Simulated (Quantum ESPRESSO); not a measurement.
```
CELL_PARAMETERS angstrom
      0.00000     5.08759     5.24175
      5.08759     0.00000     5.24175
      5.08759     5.08759     0.00000
ATOMIC_POSITIONS crystal
  Al 0.12500 0.12500 0.12500
  Al 0.62500 0.12500 0.12500
  Al 0.12500 0.12500 0.62500
  Al 0.12500 0.62500 0.12500
  Cd 0.75000 0.75000 0.75000
  Cd 0.50000 0.50000 0.50000
  S  0.35822 0.35822 0.91795
  S  0.88440 0.33205 0.89178
  S  0.35822 0.35822 0.36560
  S  0.33205 0.88440 0.89178
  S  0.36560 0.91795 0.35822
  S  0.89178 0.89178 0.33205
  S  0.91795 0.36560 0.35822
  S  0.89178 0.89178 0.88440
```
The cell was made here from a computed Materials Project entry: strained by +2 % along the cube axis and by -1 % across it, atoms relaxed (PBE without dispersion, pw.x of a modified build of Quantum ESPRESSO, symmetry kept). The parent is Al2CdS4 in Fd-3m; whether this form has been observed was not checked. Stability against distortions was not tested.

A lattice sum over point charges, one formal value an element (Al +3, Cd +2, S -2), with no Sternheimer factor, costs far less than a self-consistent run. Taken along the main axis of each site's self-consistent tensor, it gives:

```tsv
site	V along that axis, point charges (a.u.)
Cd (atoms 5, 6)	-0.005
S (atoms 7, 8, 9, 10, 11, 12, …)	0.010
```

**Question.** How do the values of a PBE PAW density (pw.x of Quantum ESPRESSO, JTH datasets) with the all-electron reconstruction of Petrilli and co-workers compare?

**Answer.** 
| site | Vzz, PAW (a.u.) | PAW over point charges |
|---|---|---|
| Cd | -0.151 | 32 |
| S | 0.129 | 13 |
  Cores are frozen. Against all-electron runs on small test molecules, this scheme's |Vzz| missed by −7 % on Al, −3 % on S. Cd had no test against all-electron runs.
